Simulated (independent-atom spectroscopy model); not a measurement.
Ho₂Pt: electron backscattering and penetration

Material: Ho₂Pt, density 11.923 g/cm³ (from a DFT-relaxed cell). Monte Carlo simulation with 6000 electron tracks, free-atom Dirac elastic cross sections and the Joy-Luo stopping power; no straggling, secondaries or channelling.

Beam tilt 60° from the normal.

```
beam (keV)  backscatter coefficient  mean exit energy / beam energy  depth holding 99 % of tracks (nm)  median deposition depth (nm)  radius holding 90 % of exits (nm)
         2                     0.59                            0.75                                 29                           6.0                                 16
         3                     0.58                            0.77                                 48                            11                                 27
        15                     0.62                            0.83                                490                           130                                260
```

Run: 0.46 s of CPU time on 1 thread of Intel(R) Xeon(R) Processor @ 2.60GHz (shared host), peak memory 0.87 GiB.
